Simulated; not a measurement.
Ni3Ge:
```xyz
4
Lattice="3.5779 0.0000 0.0000 0.0000 3.5779 0.0000 0.0000 0.0000 3.5779" Properties=species:S:1:pos:R:3 pbc="T T T"
Ni     1.7890     0.0000     1.7890
Ni     0.0000     1.7890     1.7890
Ni     1.7890     1.7890     0.0000
Ge     0.0000     0.0000     0.0000
```

Relaxed with PBE.

### Question
Which orbitals make up the states near the Fermi level in DFT-PBE with PAW potentials?

### Answer
Within 0.5 eV of the Fermi level: Ni 3d 91 %. Projections are on Löwdin-orthogonalised atomic valence shells; empty p or d shells of many metals are not among them.

### Question
Tabulate the density of states.

### Answer
States/eV per cell of 4 atoms, in 0.25 eV bins, energy from the Fermi level.

| E (eV) | total | Ni 3d | Ge 4p | Ni 4s |
|---|---|---|---|---|
| -7.85 | 0.00 | 0.00 | 0.00 | 0.00 |
| -7.60 | 0.02 | 0.00 | 0.01 | 0.01 |
| -7.35 | 0.21 | 0.02 | 0.10 | 0.09 |
| -7.10 | 0.37 | 0.03 | 0.18 | 0.15 |
| -6.85 | 0.50 | 0.05 | 0.24 | 0.19 |
| -6.60 | 0.66 | 0.08 | 0.31 | 0.23 |
| -6.35 | 0.85 | 0.12 | 0.40 | 0.28 |
| -6.10 | 1.24 | 0.21 | 0.57 | 0.36 |
| -5.85 | 1.50 | 0.32 | 0.67 | 0.39 |
| -5.60 | 1.52 | 0.39 | 0.65 | 0.36 |
| -5.35 | 1.28 | 0.36 | 0.56 | 0.26 |
| -5.10 | 1.55 | 0.52 | 0.65 | 0.28 |
| -4.85 | 1.90 | 0.76 | 0.74 | 0.30 |
| -4.60 | 1.43 | 0.67 | 0.49 | 0.19 |
| -4.35 | 1.12 | 0.59 | 0.37 | 0.12 |
| -4.10 | 1.70 | 1.01 | 0.48 | 0.16 |
| -3.85 | 3.80 | 2.24 | 1.30 | 0.18 |
| -3.60 | 6.96 | 5.23 | 1.31 | 0.31 |
| -3.35 | 4.83 | 3.59 | 0.31 | 0.79 |
| -3.10 | 3.20 | 2.77 | 0.20 | 0.16 |
| -2.85 | 7.43 | 6.88 | 0.17 | 0.24 |
| -2.60 | 6.61 | 6.16 | 0.09 | 0.18 |
| -2.35 | 5.52 | 5.05 | 0.14 | 0.13 |
| -2.10 | 11.59 | 10.88 | 0.27 | 0.11 |
| -1.85 | 5.93 | 5.32 | 0.29 | 0.09 |
| -1.60 | 3.11 | 2.87 | 0.11 | 0.04 |
| -1.35 | 8.88 | 8.59 | 0.08 | 0.08 |
| -1.10 | 16.18 | 15.69 | 0.11 | 0.20 |
| -0.85 | 11.59 | 10.72 | 0.19 | 0.31 |
| -0.60 | 8.78 | 7.76 | 0.17 | 0.26 |
| -0.35 | 4.15 | 3.93 | 0.03 | 0.05 |
| -0.10 | 3.92 | 3.87 | 0.03 | 0.00 |
| 0.15 | 0.81 | 0.66 | 0.11 | 0.01 |
| 0.40 | 1.45 | 1.07 | 0.30 | 0.04 |
| 0.65 | 3.53 | 2.47 | 0.77 | 0.17 |
| 0.90 | 2.15 | 1.27 | 0.58 | 0.14 |
| 1.15 | 1.71 | 0.88 | 0.52 | 0.13 |
| 1.40 | 1.48 | 0.68 | 0.50 | 0.13 |
| 1.65 | 1.35 | 0.55 | 0.48 | 0.13 |
| 1.90 | 1.24 | 0.46 | 0.46 | 0.13 |
| 2.15 | 1.14 | 0.38 | 0.44 | 0.13 |
| 2.40 | 1.08 | 0.33 | 0.43 | 0.14 |
| 2.65 | 0.96 | 0.27 | 0.39 | 0.13 |
| 2.90 | 0.88 | 0.23 | 0.36 | 0.13 |
| 3.15 | 0.78 | 0.19 | 0.33 | 0.12 |
| 3.40 | 0.78 | 0.17 | 0.32 | 0.14 |
| 3.65 | 0.65 | 0.13 | 0.26 | 0.12 |
| 3.90 | 0.57 | 0.10 | 0.22 | 0.11 |
| 4.15 | 0.87 | 0.16 | 0.17 | 0.36 |
| 4.40 | 1.05 | 0.17 | 0.15 | 0.50 |
| 4.65 | 1.25 | 0.16 | 0.15 | 0.61 |

Space group Pm-3m (Cu3Au type). The first step of the workflow began from a Materials Project structure, measured or hypothetical; the Crystallography Open Database copy checked does not list it. Its standing as an ambient phase is unchecked. The cell was relaxed with PBE under the symmetry of its start; its stability against distortions is not shown here. No spin polarisation was allowed. Scalar-relativistic: spin–orbit coupling is off unless named, which matters more the heavier the elements.

Potentials: the later of the program's two PAW sets.
